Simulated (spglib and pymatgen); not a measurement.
Space group Pm-3m (No. 221); a = b = c = 4.138 Å, α = β = γ = 90.00°

```json
[
 {"atom": "Ca", "site": "1a", "symmetry": "m-3m", "x": "0.0000", "y": "0.0000", "z": "0.0000"},
 {"atom": "B", "site": "6f", "symmetry": "4m.m", "x": "0.2017", "y": "0.5000", "z": "0.5000"}
]
```

Question: Which reflections appear in the electron diffraction pattern down [010]?

Answer: one of each Friedel pair, out to 0.72 1/Å (kinematic intensities, thin crystal, no double diffraction; above 0.5 % of the strongest):

| hkl | g (1/Å) | d (Å) | I (%) |
|---|---|---|---|
| 100 | 0.242 | 4.138 | 7.5 |
| 001 | 0.242 | 4.138 | 7.5 |
| 101 | 0.342 | 2.926 | 97 |
| 1 0 -1 | 0.342 | 2.926 | 97 |
| 200 | 0.483 | 2.069 | 100 |
| 002 | 0.483 | 2.069 | 100 |
| 201 | 0.540 | 1.851 | 25 |
| 2 0 -1 | 0.540 | 1.851 | 25 |
| 102 | 0.540 | 1.851 | 25 |
| 1 0 -2 | 0.540 | 1.851 | 25 |
| 202 | 0.683 | 1.463 | 3.9 |
| 2 0 -2 | 0.683 | 1.463 | 3.9 |
| 300 | 0.725 | 1.379 | 8.0 |
| 003 | 0.725 | 1.379 | 8.0 |

The structure is the DFT-relaxed one (GGA, GGA+U or r2SCAN) of Materials Project entry mp-865. By spglib and pymatgen, symprec 0.01 Å.
